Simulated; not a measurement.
Mg:
```cif
data_Mg8
_chemical_formula_sum 'Mg8'
_space_group_name_H-M_alt 'P 1'
_space_group_IT_number 1
_cell_length_a 5.68950
_cell_length_b 5.68950
_cell_length_c 5.68950
_cell_angle_alpha 90.000
_cell_angle_beta 90.000
_cell_angle_gamma 90.000
loop_
_space_group_symop_operation_xyz
  'x, y, z'
loop_
_atom_site_label
_atom_site_type_symbol
_atom_site_fract_x
_atom_site_fract_y
_atom_site_fract_z
_atom_site_occupancy
Mg1 Mg 0.00000 0.00000 0.00000 1
Mg2 Mg 0.50000 0.50000 0.50000 1
Mg3 Mg 0.25000 0.00000 0.50000 1
Mg4 Mg 0.75000 0.00000 0.50000 1
Mg5 Mg 0.50000 0.25000 0.00000 1
Mg6 Mg 0.50000 0.75000 0.00000 1
Mg7 Mg 0.00000 0.50000 0.25000 1
Mg8 Mg 0.00000 0.50000 0.75000 1
```

Relaxed with PBEsol.

Question: Decompose the optical modes at the zone centre into irreducible representations, and say which are infrared and Raman allowed.

Answer: Point group m-3m: Γ_opt = A2g + Eg + T1g + 2T1u + T2g + 2T2u. Infrared: T1u. Raman: Eg, T2g.

Question: Assign frequencies (DFPT, the unnamed program at the PBEsol level (PAW)).

Answer: T2u 98, T1g 103, T2g 106, T1u 125, T1u 202, T2u 213, Eg 327, A2g 328 cm⁻¹.

Space group Pm-3n (A15 (β-W type)). The start of the workflow was typed in or built on a structure type; neither database checked (COD, Materials Project) lists it. It is not the phase usual at ambient conditions (space group No. 194). Symmetry was held in the PBEsol relaxation; its stability against distortions is not shown here. As this level gives no gap, phonon frequencies hold no LO–TO term and depend on the k-mesh and smearing (Fermi–Dirac, 0.1 eV here).

Potentials: the earlier of the program's two PAW sets. The files were generated under PBE; for other functionals the program regenerates the frozen cores, and for LDA and PBEsol the local potential too.
